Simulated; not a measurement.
## Property card for two-dimensional WGe$_{2}$P$_{4}$

WGe₂P₄:
```
CELL_PARAMETERS angstrom
      3.51704     0.00000     0.00000
     -1.75852     3.04585     0.00000
      0.00000     0.00000    45.00000
ATOMIC_POSITIONS crystal
  P  0.33333 0.66667 0.39429
  Ge 0.66667 0.33333 0.41810
  P  0.66667 0.33333 0.46928
  W  0.00000 0.00000 0.50000
  P  0.66667 0.33333 0.53072
  Ge 0.66667 0.33333 0.58190
  P  0.33333 0.66667 0.60571
```
The layer is periodic in x and y and isolated along z.

Method: r²SCAN+D4 in a plane-wave PAW code. Lattice and atoms are relaxed at this level; other levels are named.

### Structure

In-plane lattice: a = 3.517 Å
Distance between the outermost nuclei: 9.51 Å

### Electronic structure

- Band gap: 0.53 eV (direct)
- Valence-band maximum: at K
- Conduction-band minimum: at K
- Ionisation potential (Kohn–Sham): 5.45 eV
- Electron affinity (Kohn–Sham): 4.92 eV
- Electron effective mass, in the valley at K: 0.18 mₑ
- Hole effective mass, in the valley at K: 0.21 mₑ
- Electron effective mass with spin–orbit coupling, in the valley at K: 0.089 mₑ
- Hole effective mass with spin–orbit coupling, in the valley at K: 0.095 mₑ
- Gap with spin–orbit coupling: 0.27 eV
- HSE06 gap on the r²SCAN+D4 cell: 0.73 eV
- HSE06 ionisation potential: 5.57 eV

### Charges

* **Bader charges**: P -0.76 to -0.54, Ge +0.73, W +1.13 e

Space group P-6m2 (MA2Z4 (prismatic core, outer Z over the empty site)-type). The layer was typed in or built on a layer type; whether it exists free-standing was not checked. The r²SCAN+D4 relaxation kept the symmetry of its start; whether a distortion lowers the energy is not shown. No spin polarisation was allowed. Scalar-relativistic: spin–orbit coupling is off unless named, which matters more the heavier the elements.

Potentials: the later of the program's two PAW sets.
